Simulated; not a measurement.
WO3:
```xyz
12
Lattice="7.3466 0.0000 0.0000 -3.6733 6.3623 0.0000 0.0000 0.0000 3.7765" Properties=species:S:1:pos:R:3 pbc="T T T"
W      1.8366     3.1812     0.0000
W     -1.8366     3.1812     0.0000
W      3.6733     0.0000     0.0000
O      0.0000     2.7326     0.0000
O      3.6733     3.6297     0.0000
O      4.9801     1.3663     0.0000
O     -1.3068     4.9960     0.0000
O      1.3068     4.9960     0.0000
O      2.3665     1.3663     0.0000
O     -1.8366     3.1812     1.8883
O      3.6733     0.0000     1.8883
O      1.8366     3.1812     1.8883
```

x, y and z are the axes in which the lattice vectors are written.

Task: Give the high-frequency dielectric tensor and the Born effective charge tensors of the independent atoms from DFPT, DFT-LDA with PAW potentials.

Result: 
ε∞:
```
7.32  0.00  0.00
0.00  7.32  0.00
0.00  0.00  8.43
```
Z* of atom 1 (W), rows: field, columns: displacement, in e:
```
13.21  -2.76   0.00
-2.76  10.02   0.00
 0.00   0.00  13.17
```
Z* of atom 4 (O), rows: field, columns: displacement, in e:
```
-8.65   0.00   0.00
 0.00  -1.31   0.00
 0.00   0.00  -1.77
```
Z* of atom 10 (O), rows: field, columns: displacement, in e:
```
-1.86  -0.35   0.00
-0.35  -1.45   0.00
 0.00   0.00  -9.63
```

Born charges measure polarisation by displacement and can exceed static charges by far.

Space group P6/mmm. The first step of the workflow began from a Materials Project structure, measured or hypothetical; the Crystallography Open Database files this formula in space group No. 191, but the cells were not matched. Its standing as an ambient phase is unchecked. Symmetry was held in the LDA relaxation. At this level the phase is dynamically unstable (imaginary phonons). No spin polarisation was allowed. No Hubbard U is applied. Scalar-relativistic: spin–orbit coupling is off unless named, which matters more the heavier the elements.

Potentials: the later of the program's two PAW sets.
